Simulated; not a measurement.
Input:

GaN:
```cif
data_Ga2N2
_chemical_formula_sum 'Ga2 N2'
_space_group_name_H-M_alt 'P63mc'
_space_group_IT_number 186
_space_group_name_Hall 'P 6c -2c'
_cell_length_a 3.18286
_cell_length_b 3.18286
_cell_length_c 5.18543
_cell_angle_alpha 90.000
_cell_angle_beta 90.000
_cell_angle_gamma 120.000
loop_
_atom_site_label
_atom_site_type_symbol
_atom_site_symmetry_multiplicity
_atom_site_Wyckoff_symbol
_atom_site_fract_x
_atom_site_fract_y
_atom_site_fract_z
_atom_site_occupancy
Ga1 Ga 2 b 0.66667 0.33333 0.49918 1
N1 N 2 b 0.33333 0.66667 0.37582 1
```

This is the PBEsol-relaxed structure.

Problem. All from plane-wave PAW PBEsol, unless another level is named. Predict the electronic dielectric constant ε∞ (DFPT).

Solution. 5.83 (xx = yy), 6.02 (zz).

Problem. And the Born charges (a third of the trace)?

Solution. Ga +2.66, N -2.66 e.

Problem. Predict the largest static χ(2) component.

Solution. 5.3 pm/V.

Space group P6_3mc (wurtzite). Symmetry was held in the PBEsol relaxation. Scalar-relativistic: spin–orbit coupling is off unless named, which matters more the heavier the elements.

Potentials: the earlier of the program's two PAW sets. The files were generated under PBE; for other functionals the program regenerates the frozen cores, and for LDA and PBEsol the local potential too.
